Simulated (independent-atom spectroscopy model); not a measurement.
Simulated: angle-resolved photoelectron peak ratio of a uniform film on a substrate, with effective attenuation lengths from TPP-2M inelastic mean free paths (nominal band gaps) corrected for elastic scattering by the single-scattering albedo, Dirac-Hartree-Slater cross sections, magic-angle geometry in the dipole approximation. Angles are from the surface normal. Film Co (8.8 g/cm³) on GaAs (5.32 g/cm³), photon energy 9251.7 eV, peaks Co 1s (film) and As 2s (substrate).

Attenuation lengths: 1.77 nm for the film peak in the film, 7.41 nm for the substrate peak in the film and 11.0 nm in the substrate.

Q: The model is R = R∞·[1 − exp(−d/(L_f cos θ))]/exp(−d/(L_s cos θ)), with L_f and L_s the lengths of the film and substrate peaks in the film, and R∞ = 4.832 the ratio of the two bulk signals. How thick is the film?

```csv
emission angle (°),film/substrate ratio
0,24.4
10,25.0
20,27.1
30,31.4
40,40.0
45,47.8
50,60.1
55,81.4
```

A: d = 12 nm. At normal emission 1 − exp(−d/L_f) = 0.999 and exp(−d/L_s) = 0.198, which gives R ≈ 24.4.
